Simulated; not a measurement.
Input:

Input:
```yaml
crystal:
  lattice:
    - [3.3515084238, 1.935562471, 0.0]
    - [-3.3515084238, 1.935562471, 0.0]
    - [-2.2320786373, 0.0, 6.3166642745]
  atoms:
    - { symbol: Mg, position: [0.5, 0.0, 0.0] }
    - { symbol: Mg, position: [0.0, 0.5, 0.5] }
    - { symbol: Se, position: [0.2501623799, 0.2501623799, 0.25] }
    - { symbol: Se, position: [0.7498376201, 0.7498376201, 0.75] }
kpoints:
  mp_grid: { grid: [8, 8, 5] }
hamiltonian:
  xc: r2scan
  pseudopotentials: { kind: paw }
scf:
  occupations: { method: gaussian, width: 0.01 }
relax:
  f_tol: 0.002
  max_steps: 60
  cell: { stress_tol: 0.008 }
output: { eigenvalues: true }
```

Output (shortened):

```
Pseudopotential: Mg, paw, valence charge 10
Pseudopotential: Se, paw, valence charge 16
Functional definition: r2SCAN
Crystal: 4 atoms, lattice volume = 81.953 Å³
Basis set: ecut = 500 eV, 2093 PW (Γ), exchange–correlation on 120×120×200 points (64 copies of the dense FFT grid, shifted against one another)
Bands: 32, of which v1, the nominal top of the filled ones, is band 26 counted from 1 (25 counted from 0)
Symmetry: 4 space group operations
Space group: C2/c (ITA 15), of the structure as read, at distance tolerance 4.3e-5 Å
k-points: 93 of 320
SCF iter   1: F=—  HF=-14814.833638 eV  |F-HF|=—  |Δ(HF+E_count)|=         —  Δρ=6.38e-3  dr2=2.36e-2  dr2_τ=1.45e-2  ethr=1.77e-3  ⟨swp⟩=6.5  Hψ=13055  notcnv=0
preconditioner: auto → Resta (q_TF=auto, 2.529 Å⁻¹)
SCF iter   2: F=—  HF=-14814.912210 eV  |F-HF|=—  |Δ(HF+E_count)|=   7.86e-2  Δρ=3.22e-3  dr2=9.21e-3  dr2_τ=1.27e-4  ethr=4.54e-5  ⟨swp⟩=2.5  Hψ=6622  notcnv=0  defer=136
SCF iter   3: F=—  HF=-14814.911785 eV  |F-HF|=—  |Δ(HF+E_count)|=   4.25e-4  Δρ=9.04e-4  dr2=7.95e-4  dr2_τ=2.41e-5  ethr=1.77e-5  ⟨swp⟩=2.0  Hψ=3899  notcnv=0  defer=136
SCF iter   4: F=—  HF=-14814.911851 eV  |F-HF|=—  |Δ(HF+E_count)|=   6.63e-5  Δρ=2.70e-4  dr2=4.27e-5  dr2_τ=1.34e-6  ethr=1.53e-6  ⟨swp⟩=2.0  Hψ=4000  notcnv=0  defer=136
SCF iter   5: F=—  HF=-14814.911856 eV  |F-HF|=—  |Δ(HF+E_count)|=   4.34e-6  Δρ=5.67e-5  dr2=3.72e-6  dr2_τ=2.00e-7  ethr=8.20e-8  ⟨swp⟩=2.0  Hψ=5072  notcnv=0  defer=136
SCF iter   6: F=—  HF=-14814.911855 eV  |F-HF|=—  |Δ(HF+E_count)|=   8.81e-7  Δρ=1.22e-5  dr2=1.27e-7  dr2_τ=2.40e-9  ethr=7.15e-9  ⟨swp⟩=2.0  Hψ=5076  notcnv=0  defer=136
SCF iter   7: F=-14814.911855 eV  HF=-14814.911855 eV  |F-HF|=1.53e-9  |Δ(HF+E_count)|=   5.25e-8  Δρ=1.90e-6  dr2=3.10e-9  dr2_τ=7.33e-11  ethr=1.92e-10  ⟨swp⟩=8.5  Hψ=12315  notcnv=0
SCF 1 converged in 7 iterations: F = -14814.911855 eV  dr2 = 3.10e-9
relax step   1: F+E_penalty+E_count = -14814.91185468 eV  Δ(F+E_penalty+E_count) = +0.000e0 eV  max|allowed force component| = 1.902e-3 eV/Å  Δτ_max = 0.0000 Å  P = -0.019 GPa  Ω = 81.953 Å³  (7 SCF iters, dr2 threshold 1.00e-7 eV, accepted)
Crystal: 4 atoms, lattice volume = 81.919 Å³
iter 1 solved again at ethr=3.71e-9 eV; its pass at ethr=3.10e-3 eV (dr2=1.93e-6 eV) is discarded
SCF iter   1: F=—  HF=-14814.911858 eV  |F-HF|=—  |Δ(HF+E_count)|=         —  Δρ=5.78e-5  dr2=2.54e-6  dr2_τ=3.55e-6  ethr=3.71e-9  ⟨swp⟩=3.0  Hψ=15051  notcnv=0
preconditioner: auto → Resta (q_TF=auto, 2.529 Å⁻¹)
SCF iter   2: F=—  HF=-14814.911862 eV  |F-HF|=—  |Δ(HF+E_count)|=   3.60e-6  Δρ=3.45e-5  dr2=1.07e-6  dr2_τ=2.38e-8  ethr=3.71e-9  ⟨swp⟩=2.0  Hψ=3849  notcnv=0
SCF iter   3: F=—  HF=-14814.911862 eV  |F-HF|=—  |Δ(HF+E_count)|=   1.03e-7  Δρ=6.95e-6  dr2=3.25e-8  dr2_τ=2.82e-9  ethr=2.07e-9  ⟨swp⟩=2.0  Hψ=3720  notcnv=0
SCF iter   4: F=—  HF=-14814.911862 eV  |F-HF|=—  |Δ(HF+E_count)|=   6.08e-8  Δρ=3.90e-6  dr2=8.12e-9  dr2_τ=2.17e-10  ethr=1.24e-11  ⟨swp⟩=4.3  Hψ=9603  notcnv=0
SCF iter   5: F=-14814.911862 eV  HF=-14814.911862 eV  |F-HF|=5.58e-10  |Δ(HF+E_count)|=   1.17e-8  Δρ=1.17e-6  dr2=1.03e-9  dr2_τ=5.18e-11  ethr=1.24e-11  ⟨swp⟩=4.0  Hψ=8928  notcnv=0
SCF 2 converged in 5 iterations: F = -14814.911862 eV  dr2 = 1.03e-9
relax step   2: F+E_penalty+E_count = -14814.91186170 eV  Δ(F+E_penalty+E_count) = -7.018e-6 eV  max|allowed force component| = 5.961e-4 eV/Å  Δτ_max = 0.0004 Å  P = +0.008 GPa  Ω = 81.919 Å³  energy of the carried Pulay correction = +3.202e-6 eV  (5 SCF …
Crystal: 4 atoms, lattice volume = 81.928 Å³
iter 1 solved again at ethr=5.44e-10 eV; its pass at ethr=3.10e-3 eV (dr2=2.83e-7 eV) is discarded
SCF iter   1: F=—  HF=-14814.911866 eV  |F-HF|=—  |Δ(HF+E_count)|=         —  Δρ=2.14e-5  dr2=4.07e-7  dr2_τ=5.05e-7  ethr=5.44e-10  ⟨swp⟩=3.0  Hψ=15117  notcnv=0
preconditioner: auto → Resta (q_TF=auto, 2.529 Å⁻¹)
SCF iter   2: F=—  HF=-14814.911867 eV  |F-HF|=—  |Δ(HF+E_count)|=   6.46e-7  Δρ=1.30e-5  dr2=1.80e-7  dr2_τ=4.54e-9  ethr=5.44e-10  ⟨swp⟩=2.0  Hψ=4570  notcnv=0
SCF iter   3: F=—  HF=-14814.911867 eV  |F-HF|=—  |Δ(HF+E_count)|=   1.57e-8  Δρ=3.01e-6  dr2=4.79e-9  dr2_τ=4.13e-10  ethr=3.46e-10  ⟨swp⟩=2.0  Hψ=3720  notcnv=0
SCF iter   4: F=-14814.911867 eV  HF=-14814.911867 eV  |F-HF|=2.28e-9  |Δ(HF+E_count)|=   1.08e-8  Δρ=1.84e-6  dr2=1.80e-9  dr2_τ=6.40e-11  ethr=4.83e-12  ⟨swp⟩=4.0  Hψ=8850  notcnv=0
SCF 3 converged in 4 iterations: F = -14814.911867 eV  dr2 = 1.80e-9
relax step   3: F+E_penalty+E_count = -14814.91186708 eV  Δ(F+E_penalty+E_count) = -5.384e-6 eV  max|allowed force component| = 6.612e-4 eV/Å  Δτ_max = 0.0000 Å  P = +0.001 GPa  Ω = 81.928 Å³  energy of the carried Pulay correction = +2.415e-6 eV  (4 SCF …
Crystal: 4 atoms, lattice volume = 81.929 Å³
iter 1 solved again at ethr=2.58e-10 eV; its pass at ethr=3.10e-3 eV (dr2=1.34e-7 eV) is discarded
SCF iter   1: F=—  HF=-14814.911867 eV  |F-HF|=—  |Δ(HF+E_count)|=         —  Δρ=1.75e-5  dr2=1.51e-7  dr2_τ=2.58e-7  ethr=2.58e-10  ⟨swp⟩=2.5  Hψ=13702  notcnv=0
preconditioner: auto → Resta (q_TF=auto, 2.529 Å⁻¹)
SCF iter   2: F=—  HF=-14814.911867 eV  |F-HF|=—  |Δ(HF+E_count)|=   2.65e-9  Δρ=1.03e-5  dr2=6.15e-8  dr2_τ=7.55e-10  ethr=2.58e-10  ⟨swp⟩=2.0  Hψ=3720  notcnv=0
SCF iter   3: F=—  HF=-14814.911867 eV  |F-HF|=—  |Δ(HF+E_count)|=   4.54e-9  Δρ=1.40e-6  dr2=8.23e-10  dr2_τ=6.12e-11  ethr=1.18e-10  ⟨swp⟩=2.0  Hψ=3716  notcnv=0
SCF iter   4: F=—  HF=-14814.911867 eV  |F-HF|=—  |Δ(HF+E_count)|=   2.40e-9  Δρ=6.53e-7  dr2=2.02e-10  dr2_τ=5.65e-12  ethr=1.00e-12  ⟨swp⟩=4.6  Hψ=9550  notcnv=0
SCF iter   5: F=-14814.911867 eV  HF=-14814.911867 eV  |F-HF|=1.46e-11  |Δ(HF+E_count)|=  3.89e-10  Δρ=9.00e-8  dr2=5.42e-12  dr2_τ=4.95e-13  ethr=1.00e-12  ⟨swp⟩=4.0  Hψ=8928  notcnv=0
SCF 4 converged in 5 iterations: F = -14814.911867 eV  dr2 = 5.42e-12
relax step   4: F+E_penalty+E_count = -14814.91186738 eV  Δ(F+E_penalty+E_count) = -3.023e-7 eV  max|allowed force component| = 2.111e-5 eV/Å  Δτ_max = 0.0002 Å  P = +0.000 GPa  Ω = 81.929 Å³  energy of the carried Pulay correction = +2.292e-6 eV  (5 SCF …
Crystal: 4 atoms, lattice volume = 81.929 Å³
iter 1 solved again at ethr=3.42e-8 eV; its pass at ethr=3.10e-3 eV (dr2=1.78e-5 eV) is discarded
SCF iter   1: F=—  HF=-14814.911865 eV  |F-HF|=—  |Δ(HF+E_count)|=         —  Δρ=7.03e-7  dr2=2.33e-10  dr2_τ=9.56e-11  ethr=3.42e-8  ⟨swp⟩=3.3  Hψ=19881  notcnv=0
preconditioner: auto → Resta (q_TF=auto, 2.529 Å⁻¹)
SCF iter   2: F=—  HF=-14814.911865 eV  |F-HF|=—  |Δ(HF+E_count)|=   3.35e-7  Δρ=3.60e-7  dr2=5.52e-11  dr2_τ=2.28e-11  ethr=1.00e-12  ⟨swp⟩=3.1  Hψ=6706  notcnv=0
SCF iter   3: F=—  HF=-14814.911865 eV  |F-HF|=—  |Δ(HF+E_count)|=  7.28e-12  Δρ=2.39e-7  dr2=1.99e-11  dr2_τ=2.45e-12  ethr=1.00e-12  ⟨swp⟩=1.0  Hψ=2976  notcnv=0
SCF iter   4: F=—  HF=-14814.911865 eV  |F-HF|=—  |Δ(HF+E_count)|=  2.18e-11  Δρ=5.57e-8  dr2=1.25e-12  dr2_τ=2.26e-13  ethr=1.00e-12  ⟨swp⟩=1.0  Hψ=2976  notcnv=0
SCF iter   5: F=-14814.911865 eV  HF=-14814.911865 eV  |F-HF|=0.00e0  |Δ(HF+E_count)|=    0.00e0  Δρ=1.86e-8  dr2=1.11e-13  dr2_τ=1.27e-14  ethr=1.00e-12  ⟨swp⟩=4.2  Hψ=10617  notcnv=0
SCF 5 converged in 5 iterations: F = -14814.911865 eV  dr2 = 1.11e-13
relax step   5: F+E_penalty+E_count = -14814.91186489 eV  Δ(F+E_penalty+E_count) = +2.494e-6 eV  max|allowed force component| = 2.034e-5 eV/Å  Δτ_max = 0.0000 Å  P = +0.000 GPa  Ω = 81.929 Å³  stress off target by 3.04e-4 GPa  SCF on the basis re-selected at …
basis re-selected at this cell: Δ(F+E_penalty+E_count) = +2.494e-6 eV, ΔP = +0.000 GPa vs the last step
the relaxation is at rest under the 4 symmetry operations that the run kept from its start: a minimum is not shown …
SCF converged after 5 iterations
Stability not checked: this state was not tested for a lower state beside it, because too few of the mixer's solves of this state at the end of the SCF gave a …
Free energy (F): -14814.911865 eV
Harris-Foulkes:  -14814.911865 eV  (|F-HF|=0.00e0)
Internal energy: -14814.911865 eV  (E = F + TS)
E sigma→0 (E₀):  -14814.911865 eV
Fermi energy:    8.601572 eV
--- Per-component energies (eV) ---
  E_band       = -1462.644354
  E_kinetic    = 393.753303
  E_local      = -7685.077010  (includes V_loc(G=0)·N_el)
  E_nonlocal   = -1001.677659
  E_hartree    = 3391.193560
  E_xc         = -254.449472
  E_vxc        = -294.681767  (∫ρ·V_xc dr)
  E_paw        = -4442.356465  (= ΣΔE_a)
  E_vpaw       = 327.272959  (= ΣTr[D̂ρ^β])
  E_aug_tail   = -0.000419  (compensation charges beyond the density's cutoff)
  E_vtau       = 15.379129  (kinetic-family band-sum trace: ∫τ·v_τ [+ j·A + Jᵃ·Aᵃ] dr)
  E_ewald      = -5212.715747
  E_core_change = -3.581957  (= ΣΔE_core)
  E_smearing   =  0.000000  (= −TS)
  E_closure    =  0.000000  (closes the sum)
  Σ components = -14814.911865   (vs F -14814.911865, Δ=0.00e0)
  [band-id]    e_kinetic+e_local+e_nonlocal+2·e_hartree+e_vxc+e_vpaw+e_augmentation_tail+e_vtau = -1462.644343   (vs E_band -1462.644354, Δ=1.17e-5)
--- Forces (eV/Å), atoms counted from 1 ---
  atom   1  Mg     0.00000000     0.00000000     0.00000000
  atom   2  Mg     0.00000000     0.00000000     0.00000000
  atom   3  Se     0.00000000    -0.00002034     0.00000000
  atom   4  Se     0.00000000     0.00002034     0.00000000
  max |Σ_I F_I| component: 0.0 eV/Å
--- Stress (GPa, compression-positive) ---
        0.000227       0.000000      -0.000187
        0.000000      -0.000021       0.000000
       -0.000188       0.000000      -0.000151
  P = ⅓ Tr σ = 0.0000 GPa (0.000 kbar)
--- Band table (eV; the first three rows and the last of 93) ---
  k-point 0: bands = ["-70.8734", "-70.8733", "-39.4850", "-39.4850", "-39.4848", "-39.4848", "-39.4775", "-39.4775", "-39.4775", "-39.4773", "-39.4771", "-39.4771", "-35.9745", "-35.9711", "-35.9711", "-35.9711", "-35.9711", "-35.9711", "-5.9605", "-4.8231", …
  k-point 1: bands = ["-70.8734", "-70.8733", "-39.4850", "-39.4850", "-39.4848", "-39.4848", "-39.4775", "-39.4775", "-39.4775", "-39.4774", "-39.4771", "-39.4771", "-35.9742", "-35.9715", "-35.9711", "-35.9711", "-35.9711", "-35.9711", "-5.8728", "-4.9609", …
  k-point 2: bands = ["-70.8733", "-70.8733", "-39.4849", "-39.4849", "-39.4849", "-39.4849", "-39.4775", "-39.4774", "-39.4774", "-39.4774", "-39.4772", "-39.4772", "-35.9733", "-35.9723", "-35.9711", "-35.9711", "-35.9711", "-35.9711", "-5.6274", "-5.2838", …
  k-point 92: bands = ["-70.8732", "-70.8732", "-39.4850", "-39.4850", "-39.4848", "-39.4846", "-39.4775", "-39.4774", "-39.4771", "-39.4770", "-39.4769", "-39.4769", "-35.9740", "-35.9737", "-35.9724", "-35.9719", "-35.9719", "-35.9715", "-4.7240", …
--- Relaxed structure (4 steps of the walk, 4 accepted, 1 SCFs on fresh bases) ---
  F+E_penalty+E_count = -14814.91186489 eV   max|allowed force component| = 2.034e-5 eV/Å   (the final SCF, on the basis selected at the relaxed cell)
  cell:  # Å, volume = 81.9290 Å³
    - [3.3510252256381436, 1.9347239258554683, -0.0005933978591923713]
    - [-3.3510252256381436, 1.9347239258554683, 0.0005933978591923713]
    - [-2.2328752215317755, 0.0, 6.318851248177383]
  atoms:
    - { symbol: Mg, position: [0.5000000000000001, 5.948204168798599e-17, 0.0] }
    - { symbol: Mg, position: [1.6653345369377348e-16, 0.4999999999999999, 0.5] }
    - { symbol: Se, position: [0.2500017307027277, 0.2500017307027277, 0.25] }
    - { symbol: Se, position: [0.7499982692972725, 0.7499982692972725, 0.7500000000000001] }
```

Cost: roughly 100 core-seconds on shared cores.

The relaxed MgSe has space group Fm-3m (rock salt), reached from a slightly distorted C2/c start. Only the 4 symmetry operations of that start were held in the r²SCAN relaxation. Scalar-relativistic: spin–orbit coupling is off unless named, which matters more the heavier the elements.

Potentials: the later of the program's two PAW sets.

The program is a plane-wave DFT code.
